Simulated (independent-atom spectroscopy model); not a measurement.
**X-ray reflectivity of VO₂ / TiSi₂ / SiC**

Simulated: specular X-ray reflectivity by Parratt recursion with Névot-Croce roughness and Henke factors; no beam divergence or background; θ is the grazing angle of incidence, not 2θ. Photon energy 8047.8 eV; layers from the top.

```csv
layer,density (g/cm³),thickness (nm),roughness of its top (nm)
VO₂,4.03,3.39,0.78
TiSi₂,3.9,2.4,0.36
SiC,3.21,substrate,0.8
```

| θ (°) | log₁₀ R |
| --- | --- |
| 0.1 | -0.02 |
| 0.15 | -0.03 |
| 0.2 | -0.05 |
| 0.25 | -0.09 |
| 0.3 | -0.83 |
| 0.35 | -1.21 |
| 0.4 | -1.50 |
| 0.45 | -1.76 |
| 0.5 | -2.01 |
| 0.55 | -2.26 |
| 0.6 | -2.50 |
| 0.65 | -2.74 |
| 0.7 | -2.98 |
| 0.75 | -3.21 |
| 0.8 | -3.40 |
| 0.85 | -3.56 |
| 0.9 | -3.68 |
| 0.95 | -3.78 |
| 1 | -3.87 |
| 1.05 | -3.96 |
| 1.1 | -4.06 |
| 1.15 | -4.18 |
| 1.2 | -4.31 |
| 1.25 | -4.46 |
| 1.3 | -4.63 |
| 1.35 | -4.81 |
| 1.4 | -5.00 |
| 1.45 | -5.20 |
| 1.5 | -5.39 |
| 1.55 | -5.56 |
| 1.6 | -5.70 |
| 1.65 | -5.82 |
| 1.7 | -5.91 |
| 1.75 | -6.00 |
| 1.8 | -6.09 |
| 1.85 | -6.19 |
| 1.9 | -6.31 |
| 1.95 | -6.44 |
| 2 | -6.60 |
| 2.05 | -6.76 |
| 2.1 | -6.94 |
| 2.15 | -7.12 |
| 2.2 | -7.31 |
| 2.25 | -7.49 |
| 2.3 | -7.66 |
| 2.35 | -7.82 |
| 2.4 | -7.97 |
| 2.45 | -8.12 |
| 2.5 | -8.26 |
| 2.55 | -8.42 |

The reflectivity stays below one half from 0.3° on. Away from its ends the grid shows no minima deeper than 0.02 in log₁₀ R, and log₁₀ R is -8.4 at 2.55°.
